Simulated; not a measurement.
# Ra2HN (space group R-3m, from a cell of Ba2HN)

Level of theory: DFT, PBE, scalar-relativistic, no spin polarisation; plane waves to 600 eV with PAW datasets, 6×6×6 k-mesh, Gaussian smearing of 0.05 eV; PAW files: the program's generated set soft_2.

```xyz
4
Lattice="2.0746 1.1978 7.1372 -2.0746 1.1978 7.1372 0.0000 -2.3955 7.1372" Properties=species:S:1:pos:R:3 pbc="T T T"
Ra    0.0000    0.0000    5.1346
Ra    0.0000    0.0000   16.2768
H     0.0000    0.0000    0.0000
N     0.0000    0.0000   10.7057
```

This is a trial structure made by placing the elements on a prototype's sites, so it needn't be the stable form.

The cell above was scaled in volume, and shape and atoms were relaxed at each volume within its symmetry. Energies are counted from the cell above.

Cell and atoms are those of this level's equilibrium.

```
V (Å³/atom)  ΔE (meV/atom)  P (GPa)  gap on the mesh (eV)
      25.14            7.9      1.8                  0.88
      25.54            4.1      1.3                  0.88
      26.07            1.0      0.6                  0.88
      26.60            0.0      0.0                  0.87
      27.13            1.0     -0.6                  0.86
      27.67            3.8     -1.1                  0.84
      28.46           10.8     -1.7                  0.82
      29.26           20.9     -2.3                  0.79
```

(1) What do the points give for the equilibrium volume, the bulk modulus and its pressure derivative (third-order Birch–Murnaghan)?

Answer:

(1) V0 = 26.59 Å³/atom, B0 = 29 GPa, B0′ = 4.1.

B0·V0 = 29.3 GPa × 26.59 Å³ = 4.87 eV/atom sets the scale: near the minimum ΔE ≈ ½ B0 V0 x², with x = V/V0 − 1, and a pressure of 0.29 GPa squeezes the volume by about 1 %. At the ends of the curve: x = −5.4 % predicts 7.2 meV/atom and the run gives 7.9; x = +10.1 % predicts 24.6 meV/atom and the run gives 20.9. Compression costs more and expansion less than the parabola says, since the crystal stiffens as it shrinks; B0′ measures that.

Semilocal functionals underestimate band gaps, commonly by a third or more. Scalar-relativistic only: spin–orbit splittings of the heavy atoms' levels are missing.

Wall-clock times with 4 atoms in the input, where recorded: PBE fixed-volume relaxation (7 runs), 15 to 22 s each; PBE single point, 27 s. They ran on 2 threads of Intel Xeon Platinum 8488C (Sapphire Rapids). Launch command: `dft run input.yaml --threads 2 --pin off --max-ram 3072MiB --backend cpu --events-out ev --progress --plain --runs-dir out`. Each time covers all that its run computed. The hosts were shared with other jobs. The program was a development build.
